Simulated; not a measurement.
Rb2NaTlBr6:
```
CELL_PARAMETERS angstrom
      0.00000     5.59821     5.59821
      5.59821     0.00000     5.59821
      5.59821     5.59821     0.00000
ATOMIC_POSITIONS crystal
  Rb 0.75000 0.75000 0.75000
  Rb 0.25000 0.25000 0.25000
  Na 0.50000 0.50000 0.50000
  Tl 0.00000 0.00000 0.00000
  Br 0.75504 0.24496 0.24496
  Br 0.24496 0.75504 0.75504
  Br 0.24496 0.75504 0.24496
  Br 0.75504 0.24496 0.75504
  Br 0.24496 0.24496 0.75504
  Br 0.75504 0.75504 0.24496
```

Relaxed with r²SCAN.

Problem. Give charges and volumes of the independent atoms from Bader basins, with the unnamed program at the r²SCAN level (PAW).

Solution. 

| atom | Bader charge (e) | Bader volume (Å³) |
|---|---|---|
| Rb1 | +0.90 | 33.4 |
| Na3 | +0.87 | 9.0 |
| Tl4 | +1.20 | 18.9 |
| Br5 | -0.64 | 42.4 |

Space group Fm-3m. The workflow started from a Materials Project entry (that database holds measured and hypothetical structures alike); the Crystallography Open Database copy checked does not list it. Whether it is the stable phase at ambient conditions was not checked. The r²SCAN relaxation kept the symmetry of its start; whether a distortion lowers the energy is not shown. Spin–orbit coupling is left out wherever it is not named.

Potentials: the later of the program's two PAW sets.
